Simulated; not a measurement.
Relaxed ZnSnO₃ (space group R-3):

```
CELL_PARAMETERS angstrom
      2.62801     1.51728     4.61163
     -2.62801     1.51728     4.61163
      0.00000    -3.03457     4.61163
ATOMIC_POSITIONS crystal
  Zn 0.36451 0.36451 0.36451
  Zn 0.63549 0.63549 0.63549
  Sn 0.14839 0.14839 0.14839
  Sn 0.85161 0.85161 0.85161
  O  0.04964 0.44710 0.75573
  O  0.95036 0.55290 0.24427
  O  0.75573 0.04964 0.44710
  O  0.24427 0.95036 0.55290
  O  0.44710 0.75573 0.04964
  O  0.55290 0.24427 0.95036
```

The atoms are displaced by Q × the pattern below (from a DFPT mode at Γ, largest move 1; Q in Å), at fixed cell. It is one choice among 2 degenerate patterns.

```tsv
atom	x	y	z
Zn1	-0.053	0.073	0.000
Zn2	0.053	-0.073	0.000
Sn3	0.023	0.050	0.000
Sn4	-0.023	-0.050	0.000
O5	0.160	-0.337	0.120
O6	-0.160	0.337	-0.120
O7	0.186	-0.949	0.255
O8	-0.186	0.949	-0.255
O9	-0.357	-0.665	-0.375
O10	0.357	0.665	0.375
```

Level of theory: LDA (plane waves to 420 eV, PAW, scalar-relativistic). k mesh 8×8×8 (Γ-centred), Fermi-Dirac smearing 0.05 eV. Energies are smeared free energies. This structure of ZnSnO3 comes from the Materials Project and wasn't matched to a measured cell, so whether it has been observed is unchecked. ZnSnO3 was relaxed with its symmetry unable to fall. The zero of ΔE is the undisplaced structure.

| Q (Å) | ΔE (meV/cell) |
|---|---|
| -0.180 | 671 |
| -0.150 | 464 |
| -0.120 | 296 |
| -0.090 | withheld |
| -0.060 | 73 |
| -0.030 | 18 |
| 0.000 | 0 |
| 0.030 | 18 |
| 0.060 | 73 |
| 0.090 | 165 |
| 0.120 | 294 |
| 0.150 | 461 |
| 0.180 | 667 |

Problem. Fit a polynomial form (powers 2, 3, 4) to the given rows and predict ΔE at Q = -0.090.

Solution. Least squares on the 12 given rows: ΔE = (20340)·Q² + (-381.6)·Q³ + (9692)·Q⁴, in meV/cell with Q in Å; root-mean-square residual 0.3 meV/cell. At -0.090 the fit gives 166 meV/cell; the calculation gives 166 meV/cell, the same to the digits shown. The quadratic term alone would give 165 meV/cell.

(A displaced cell: forces are minus the slopes of the energy, force constants its curvatures, and phonons follow from these.)
